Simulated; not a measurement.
## WC-type AcS

The computed numbers are results of PBE, scalar-relativistic (no spin polarisation) in a plane-wave PAW code at 600 eV, Γ-centred 10×10×8 mesh, 0.05 eV Gaussian smearing; PAW files: the program's generated set soft_2.

```
Ac S
1.0
     4.09666    0.00000    0.00000
    -2.04833    3.54781    0.00000
     0.00000    0.00000    3.98968
Ac S
1 1
Cartesian
  0.0000 0.0000 0.0000
  2.0483 1.1826 1.9948
```

The structure was built from a prototype; whether the compound forms in it isn't claimed.

The cell above was scaled in volume, and shape and atoms were relaxed at each volume within its symmetry. Energies are counted from the cell above.

Cell and atoms are those of this level's equilibrium.

| V (Å³/atom) | ΔE (meV/atom) | P from the stress (GPa) |
| --- | --- | --- |
| 27.399 | 18.26 | 3.87 |
| 27.834 | 9.37 | 2.71 |
| 28.414 | 2.21 | 1.28 |
| 28.993 | 0.00 | 0.00 |
| 29.573 | 2.16 | -1.19 |
| 30.153 | 8.35 | -2.23 |
| 31.023 | 24.36 | -3.64 |
| 31.893 | 47.47 | -4.84 |

Do the energies and the pressures agree? Compare −ΔE/ΔV between neighbouring points (1 meV/Å³ = 0.1602 GPa) with the mean of their pressures.

```csv
interval (Å³/atom),−ΔE/ΔV (GPa),mean P (GPa)
27.40 to 27.83,3.3,3.3
27.83 to 28.41,2.0,2.0
28.41 to 28.99,0.6,0.6
28.99 to 29.57,-0.6,-0.6
29.57 to 30.15,-1.7,-1.7
30.15 to 31.02,-2.9,-2.9
31.02 to 31.89,-4.3,-4.2
```
They differ by 0.03 GPa at most.

What do the two routes give for V0, B0 and B0′?

A third-order Birch–Murnaghan fit of the energies: V0 = 28.99 Å³/atom, B0 = 61 GPa, B0′ = 3.9. A polynomial of P in ln V, with B = −dP/d ln V at P = 0: V0 = 28.99 Å³/atom, B0 = 61 GPa, B0′ = 4.0.

B0·V0 = 61.2 GPa × 28.99 Å³ = 11.08 eV/atom sets the scale: near the minimum ΔE ≈ ½ B0 V0 x², with x = V/V0 − 1, and a pressure of 0.6 GPa squeezes the volume by about 1 %. At the ends of the curve: x = −5.5 % predicts 16.7 meV/atom and the run gives 18.3; x = +10.0 % predicts 55.6 meV/atom and the run gives 47.5. Compression costs more and expansion less than the parabola says, since the crystal stiffens as it shrinks; B0′ measures that.

No spin–orbit coupling, a notable omission for heavy elements. The cell is a metal with an odd number of electrons, and spin polarisation wasn't tried.

Wall times with 2 atoms in the input, where recorded: PBE fixed-volume relaxation (7 runs), 36 to 52 s each; PBE single point, 77 s. They ran on 2 threads (processor not recorded). Launch command: `dft run input.yaml --threads 2 --pin off --max-ram 2662MiB --backend cpu --events-out ev --progress --plain --runs-dir out`. Each time covers all that its run computed. The program was a development build.
